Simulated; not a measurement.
SiB2W2:
```yaml
crystal:
  lattice:
    - [3.12474, 0.00000, 0.00000]
    - [-1.56237, 2.70610, 0.00000]
    - [0.00000, 0.00000, 6.59732]
  atoms:
    - { symbol: W, position: [0.33333, 0.66667, 0.72736] }
    - { symbol: W, position: [0.33333, 0.66667, 0.27264] }
    - { symbol: Si, position: [0.00000, 0.00000, 0.00000] }
    - { symbol: B, position: [0.00000, 0.00000, 0.50000] }
    - { symbol: B, position: [0.66667, 0.33333, 0.50000] }
```

Relaxed with r²SCAN in a plane-wave PAW code. Indices refer to the conventional cell of P-6m2, a = 3.1247 Å, b = 3.1247 Å, c = 6.5973 Å, α = 90.00°, β = 90.00°, γ = 120.00°.

**Question.** Simulate the powder diffraction pattern (Cu Kα, λ = 1.54184 Å; lines above 1 %) up to 2θ = 90°.

**Answer.** Simulated powder pattern, Cu Kα, λ = 1.54184 Å (kinematic, ideal powder, no thermal factors, no anomalous dispersion; the 30 strongest lines at most, above 1 %, up to 2θ = 90°):

| 2θ (°) | d (Å) | I/Imax (%) | hkl |
|---|---|---|---|
| 13.42 | 6.597 | 3.5 | (0001) |
| 27.03 | 3.299 | 38 | (0002) |
| 33.10 | 2.706 | 87 | (1 0 -1 0) |
| 35.87 | 2.504 | 4.7 | (1 0 -1 1) |
| 41.04 | 2.199 | 3.7 | (0003) |
| 43.24 | 2.092 | 100 | (1 0 -1 2) |
| 53.71 | 1.707 | 8.3 | (1 0 -1 3) |
| 55.73 | 1.649 | 7.0 | (0004) |
| 59.13 | 1.562 | 24 | (1 1 -2 0) |
| 66.18 | 1.412 | 20 | (1 1 -2 2) |
| 66.38 | 1.408 | 17 | (1 0 -1 4) |
| 69.47 | 1.353 | 11 | (2 0 -2 0) |
| 71.50 | 1.319 | 1.4 | (0005) |
| 74.50 | 1.274 | 4.1 | (1 1 -2 3) |
| 76.02 | 1.252 | 20 | (2 0 -2 2) |
| 81.09 | 1.186 | 7.4 | (1 0 -1 5) |
| 83.98 | 1.152 | 2.4 | (2 0 -2 3) |
| 85.64 | 1.134 | 13 | (1 1 -2 4) |

The start of the workflow was typed in or built on a structure type; neither database checked (COD, Materials Project) lists it. Whether it is the stable phase at ambient conditions was not checked. Symmetry was held in the r²SCAN relaxation; whether a distortion lowers the energy is not shown. The run is not spin-polarised. Scalar-relativistic: spin–orbit coupling is off unless named, which matters more the heavier the elements.

Potentials: the earlier of the program's two PAW sets. The files were generated under PBE; for other functionals the program regenerates the frozen cores, and for LDA and PBEsol the local potential too.
